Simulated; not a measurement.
In plane-wave PAW PBEsol, Ni$_{3}$Sn$_{4}$ in the monoclinic phase (C2/m; Ni on 2a, Ni on 4i, Sn on 4i, Sn on 4i) relaxes to a = 12.113 Å, b = 4.034 Å, c = 5.188 Å, β = 105.3°. Against the elements it lies at -0.27 eV/atom, with no fitted shifts.

Electronic character: metallic (no gap). Gap from PBEsol with spin–orbit coupling: none (metallic).

An equation-of-state fit gives a bulk modulus of 114 GPa. The highest mode at Γ lies at 247 cm⁻¹.

The first step of the workflow began from a Materials Project structure, measured or hypothetical; the Crystallography Open Database files this formula in space group No. 12, but the cells were not matched. Whether it is the stable phase at ambient conditions was not checked. The cell was relaxed with PBEsol under the symmetry of its start; of distortions, only those at the zone centre were tested. No spin polarisation was allowed. As this level gives no gap, phonon frequencies hold no LO–TO term and depend on the k-mesh and smearing (Fermi–Dirac, 0.1 eV here). Axis ratios of metals converge slowly with the k-mesh, so a and c are less sure than the volume. The references are the lowest solids computed at this level, not always the standard phases. Spin–orbit coupling is left out wherever it is not named.

Potentials: the later of the program's two PAW sets.
